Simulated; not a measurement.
EuZn:
```yaml
crystal:
  lattice:
    - [3.72343, 0.00000, 0.00000]
    - [0.00000, 3.72343, 0.00000]
    - [0.00000, 0.00000, 7.45366]
  atoms:
    - { symbol: Eu, position: [0.00000, 0.00000, 0.00000] }
    - { symbol: Zn, position: [0.50000, 0.50000, 0.25000] }
    - { symbol: Eu, position: [0.00000, 0.00000, 0.50000] }
    - { symbol: Zn, position: [0.50000, 0.50000, 0.75000] }
```

Relaxed with r²SCAN. The run started spin-polarised and ended antiferromagnetic, with ferromagnetic Eu (001) planes alternating along c. Special points in fractions of this cell's reciprocal vectors: Γ (0.000, 0.000, 0.000); X (0.000, 0.500, 0.000); M (0.500, 0.500, 0.000); Z (0.000, 0.000, 0.500); R (0.000, 0.500, 0.500); A (0.500, 0.500, 0.500).

Question: List the band energies nearest the Fermi level at these points for the unnamed program at the r²SCAN level (PAW).

Answer: In eV from the Fermi level; about four levels below and three above (degenerate sets whole), none deeper than 8.9 eV; points with the same levels are listed once.

| k | below | above |
|---|---|---|
| Γ ↑ | -0.47 -0.46 -0.40 -0.40 | 0.55 0.87 1.96 |
| X ↑ | -0.52 -0.51 -0.42 -0.42 -0.34 | 0.44 0.46 0.93 |
| M ↑ | -0.47 -0.47 -0.44 -0.33 -0.05 | 0.44 0.44 1.14 |
| Z ↑ | -0.46 -0.41 -0.41 -0.33 | 0.06 0.60 1.84 |
| R ↑ | -0.50 -0.42 -0.34 -0.31 | 0.96 1.26 1.64 |
| A ↑ | -0.46 -0.33 -0.14 -0.14 | 2.00 2.48 2.68 |

Space group Pm-3m (CsCl type). The workflow started from a Materials Project entry (that database holds measured and hypothetical structures alike); the Crystallography Open Database files this formula in space group No. 221, but the cells were not matched. Whether it is the stable phase at ambient conditions was not checked. The cell was relaxed with r²SCAN under the symmetry of its start, as lowered by the spin order; whether a distortion lowers the energy is not shown. Magnetic state: antiferromagnetic, chosen from 3 collinear starts compared on coarse meshes (ties went to the first, and starts can fall back to one state), not a proven ground state. The 4f shell is in the valence, and the state reached may lie above the lowest one. Other orbital occupations within this spin state were not tried. No Hubbard U is applied. Point labels and valley counts follow the cell and symmetry of the run, lower than the named group. Scalar-relativistic: spin–orbit coupling is off unless named, which matters more the heavier the elements.

Potentials: the later of the program's two PAW sets.
